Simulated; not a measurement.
**ThAu3, relaxed from a TiAl3-type start to space group Fm-3m (read at 0.02 Å)**

The computed numbers are results of PBEsol, scalar-relativistic (no spin polarisation) in a plane-wave PAW code at 420 eV, Γ-centred 10×10×10 mesh, 0.05 eV Gaussian smearing. The datasets are the program's generated set soft_2.

```
Th Au
1.0
    -2.45573    2.45573    3.47231
     2.45573   -2.45573    3.47231
     2.45573    2.45573   -3.47231
Th Au
1 3
Cartesian
  0.0000 0.0000 0.0000
  0.0000 0.0000 3.4723
  0.0000 2.4557 1.7362
  2.4557 0.0000 1.7362
```

The start was a prototype's sites filled with these elements, not a measured cell.

Cell and atoms are those of this level's equilibrium.

Path: Γ–X–P–N–Γ–M–S | S0–Γ | X–R | G–M, with Γ = (0.000, 0.000, 0.000), X = (0.000, 0.000, 0.500), P = (0.250, 0.250, 0.250), N = (0.000, 0.500, 0.000), M = (0.500, 0.500, -0.500), S = (0.375, 0.625, -0.375), S0 = (-0.375, 0.375, 0.375), R = (-0.250, 0.250, 0.500), G = (0.500, 0.500, -0.250) in reciprocal vectors of the calculation's cell.

Levels between -5 and 2 eV from the Fermi level at the path's named points:
| point | below E_F (eV) | above E_F (eV) |
| --- | --- | --- |
| Γ | -4.98 -4.98 -4.98 -4.81 -4.81 -4.81 -4.20 -4.20 -4.20 -3.58 -3.57 -3.41 -3.41 -0.85 | 0.67 0.67 0.67 1.34 1.34 1.34 |
| X and M | -4.68 -4.68 -4.38 -4.35 -3.71 -3.61 -3.38 -3.38 -2.79 -2.67 -1.25 | 0.34 0.34 |
| P and R and G | -4.82 -4.56 -4.56 -4.13 -3.88 -3.59 -3.59 -3.11 -2.31 -1.87 -1.87 -1.81 | 1.84 1.84 |
| N | -4.98 -4.98 -4.97 -4.84 -4.84 -3.57 -3.57 -3.14 -3.14 -2.40 -0.03 -0.03 | 0.31 |
| S and S0 | -4.90 -4.50 -4.26 -4.26 -3.88 -3.83 -3.43 -3.35 -2.71 -2.18 -2.18 | 0.32 0.34 |

(1) By these bands, is it a metal or an insulator, and if it has a gap, where are the band edges on this path?

Answer:

(1) A metal: bands cross the Fermi level.

The calculation's cell holds 69 valence electrons, an odd number. Without magnetic order each band takes two, so one stays part-filled and the crystal must be a metal. (Only strong correlation, outside this picture, could make a Mott insulator of it.)

For elements this heavy, spin–orbit coupling would shift levels and gaps; it isn't included here.

Time and hardware: the PBEsol single point behind this (4 atoms in its input) took 21 s of wall time on 4 threads (processor not recorded). The program was a development build.
